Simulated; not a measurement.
Input file for the program:

Input:
```yaml
crystal:
  lattice:
    - [1.473528271, -6.4191635327, 0.0]
    - [1.473528271, 6.4191635327, 0.0]
    - [0.0, 0.0, 2.8199996726]
  atoms:
    - { symbol: Al, position: [0.0, 0.0, 0.0] }
    - { symbol: Ru, position: [0.3583423806, 0.6416576194, 0.5] }
    - { symbol: Ru, position: [0.6416576194, 0.3583423806, 0.5] }
    - { symbol: B, position: [0.2103226912, 0.7896773088, 0.0] }
    - { symbol: B, position: [0.7896773088, 0.2103226912, 0.0] }
kpoints:
  mp_grid: { grid: [14, 14, 14] }
basis: { xc_grid: 2 }
hamiltonian:
  xc: pbe
  pseudopotentials: { kind: paw }
scf:
  occupations: { method: gaussian, width: 0.05 }
relax:
  f_tol: 0.01
  max_steps: 60
  cell: { stress_tol: 0.03 }
output: { eigenvalues: true }
```

Output (shortened):

```
basis.fft_grid_basis auto: the FFT boxes are laid along the combinations [[1, 1, 0], [0, 1, 0], [0, 0, 1]] of the cell's own vectors, 2.947, 6.586 and 2.820 Å …
Pseudopotential: Al, paw, valence charge 3
Pseudopotential: Ru, paw, valence charge 16
Pseudopotential: B, paw, valence charge 3
Functional definition: PBE
Crystal: 5 atoms, lattice volume = 53.348 Å³
Basis set: ecut = 420 eV, 1029 PW (Γ), FFT grids on a1+a2, a2, a3, exchange–correlation on 40×90×40 points (8 copies of the dense FFT grid, shifted against one another)
Bands: 26, of which v1, the nominal top of the filled ones, is band 21 counted from 1 (20 counted from 0)
Symmetry: 8 space group operations
Space group: Cmmm (ITA 65), of the structure as read, at distance tolerance 3.8e-5 Å
k-points: 456 of 2744
SCF 1 converged in 6 iterations: F = -12608.466536 eV  dr2 = 4.12e-8
relax step   1: F+E_penalty+E_count = -12608.46653570 eV  Δ(F+E_penalty+E_count) = +0.000e0 eV  max|allowed force component| = 8.620e-2 eV/Å  Δτ_max = 0.0000 Å  P = +0.029 GPa  Ω = 53.348 Å³  (6 SCF iters, dr2 threshold 1.00e-7 eV, accepted)
Crystal: 5 atoms, lattice volume = 53.453 Å³
the search or the solves at the SCF's close seem to have found levels that the self-consistency loop had missed (the run counts 2) …
SCF 2 converged in 6 iterations: F = -12608.466936 eV  dr2 = 1.62e-9
relax step   2: F+E_penalty+E_count = -12608.46693602 eV  Δ(F+E_penalty+E_count) = -4.003e-4 eV  max|allowed force component| = 3.337e-3 eV/Å  Δτ_max = 0.0062 Å  P = -0.207 GPa  Ω = 53.453 Å³  energy of the carried Pulay correction = -9.595e-5 eV  (6 SCF …
Crystal: 5 atoms, lattice volume = 53.407 Å³
SCF 3 converged in 6 iterations: F = -12608.467035 eV  dr2 = 1.01e-11
relax step   3: F+E_penalty+E_count = -12608.46703475 eV  Δ(F+E_penalty+E_count) = -9.873e-5 eV  max|allowed force component| = 5.769e-3 eV/Å  Δτ_max = 0.0002 Å  P = +0.047 GPa  Ω = 53.407 Å³  energy of the carried Pulay correction = -5.400e-5 eV  (6 SCF …
Crystal: 5 atoms, lattice volume = 53.415 Å³
SCF 4 converged in 6 iterations: F = -12608.467033 eV  dr2 = 5.51e-12
relax step   4: F+E_penalty+E_count = -12608.46703343 eV  Δ(F+E_penalty+E_count) = +1.324e-6 eV  max|allowed force component| = 2.882e-3 eV/Å  Δτ_max = 0.0002 Å  P = -0.002 GPa  Ω = 53.415 Å³  energy of the carried Pulay correction = -6.136e-5 eV  (6 SCF …
Crystal: 5 atoms, lattice volume = 53.415 Å³
SCF 5 converged in 8 iterations: F = -12608.467089 eV  dr2 = 2.63e-15
relax step   5: F+E_penalty+E_count = -12608.46708857 eV  Δ(F+E_penalty+E_count) = -5.514e-5 eV  max|allowed force component| = 2.872e-3 eV/Å  Δτ_max = 0.0000 Å  P = -0.001 GPa  Ω = 53.415 Å³  stress off target by 1.23e-2 GPa  SCF on the basis re-selected at …
SCF converged after 8 iterations
Stability not checked: this state was not tested for a lower state beside it, because too few of the mixer's solves of this state at the end of the SCF gave a …
Free energy (F): -12608.467089 eV
Harris-Foulkes:  -12608.467089 eV  (|F-HF|=0.00e0)
Internal energy: -12608.464934 eV  (E = F + TS)
E sigma→0 (E₀):  -12608.466011 eV
Entropy (-TS):   -0.002154 eV (-0.431 meV/atom)
Fermi energy:    17.686163 eV
--- Per-component energies (eV) ---
  E_band       = -203.788812
  E_kinetic    = 1156.667474
  E_local      = -3826.633399  (includes V_loc(G=0)·N_el)
  E_nonlocal   = 720.214444
  E_hartree    = 1393.785905
  E_xc         = -487.967111
  E_vxc        = -587.688206  (∫ρ·V_xc dr)
  E_paw        = -7547.188091  (= ΣΔE_a)
  E_vpaw       = -453.920557  (= ΣTr[D̂ρ^β])
  E_aug_tail   = -0.000381  (compensation charges beyond the density's cutoff)
  E_ewald      = -4017.343776
  E_smearing   = -0.002154  (= −TS)
  E_closure    =  0.000000  (closes the sum)
  Σ components = -12608.467089   (vs F -12608.467089, Δ=0.00e0)
--- Forces (eV/Å), atoms counted from 1 ---
  atom   1  Al     0.00000000     0.00000000     0.00000000
  atom   2  Ru     0.00000000    -0.00034061     0.00000000
  atom   3  Ru     0.00000000     0.00034061     0.00000000
  atom   4  B      0.00000000    -0.00287214     0.00000000
  atom   5  B      0.00000000     0.00287214     0.00000000
  max |Σ_I F_I| component: 3.47e-18 eV/Å
--- Stress (GPa, compression-positive) ---
       -0.007448       0.000000       0.000000
        0.000000      -0.008308       0.000000
        0.000000       0.000000       0.012268
  P = ⅓ Tr σ = -0.0012 GPa (-0.012 kbar)
--- Band table (eV; the first three rows and the last of 456) ---
  k-point 0: bands = ["-55.3608", "-55.3517", "-25.3873", "-25.3734", "-25.3318", "-25.3161", "-25.3113", "-25.1947", "4.2188", "8.5054", "9.0988", "12.2849", "12.7157", "12.7855", "12.9885", "13.9028", "16.1780", "16.4112", "16.6240", "16.7925", "16.9516", …
  k-point 1: bands = ["-55.3591", "-55.3500", "-25.4069", "-25.3925", "-25.3298", "-25.3136", "-25.3094", "-25.1927", "4.2985", "8.6206", "9.1179", "12.3617", "12.7526", "12.7802", "12.9823", "13.9080", "16.1528", "16.1994", "16.5598", "16.6508", "16.7520", …
  k-point 2: bands = ["-55.3543", "-55.3453", "-25.4614", "-25.4458", "-25.3243", "-25.3066", "-25.3042", "-25.1871", "4.5279", "8.9548", "9.1709", "12.5523", "12.6336", "12.9471", "12.9556", "13.9870", "15.5745", "16.1417", "16.1655", "16.3610", "16.7270", …
  k-point 455: bands = ["-55.3259", "-55.3178", "-25.7705", "-25.7520", "-25.2923", "-25.2728", "-25.2567", "-25.1647", "6.1665", "9.7883", "11.1359", "11.7888", "12.2634", "12.6076", "13.4558", "13.5375", "14.3130", "14.5230", "15.7320", "17.0321", …
--- Relaxed structure (4 steps of the walk, 4 accepted, 1 SCFs on fresh bases) ---
  F+E_penalty+E_count = -12608.46708857 eV   max|allowed force component| = 2.872e-3 eV/Å   (the final SCF, on the basis selected at the relaxed cell)
  cell:  # Å, volume = 53.4153 Å³
    - [1.4732583320882746, -6.4245646967246, 0.0]
    - [1.4732583320882746, 6.4245646967246, 0.0]
    - [0.0, 0.0, 2.821713020443492]
  atoms:
    - { symbol: Al, position: [0.0, 0.0, 0.0] }
    - { symbol: Ru, position: [0.3578621888376684, 0.6421378111623316, 0.5] }
    - { symbol: Ru, position: [0.6421378111623316, 0.3578621888376684, 0.5] }
    - { symbol: B, position: [0.21040252391178332, 0.7895974760882165, 0.0] }
    - { symbol: B, position: [0.7895974760882165, 0.21040252391178332, 0.0] }
```

Cost: roughly 3 core-minutes on shared cores.

The start of the workflow was typed in or built on a structure type; neither database checked (COD, Materials Project) lists it. Whether it is the stable phase at ambient conditions was not checked. The cell was relaxed with PBE under the symmetry of its start; whether a distortion lowers the energy is not shown. No spin polarisation was allowed. Scalar-relativistic: spin–orbit coupling is off unless named, which matters more the heavier the elements.

Potentials: the later of the program's two PAW sets.

The program is a plane-wave DFT code.
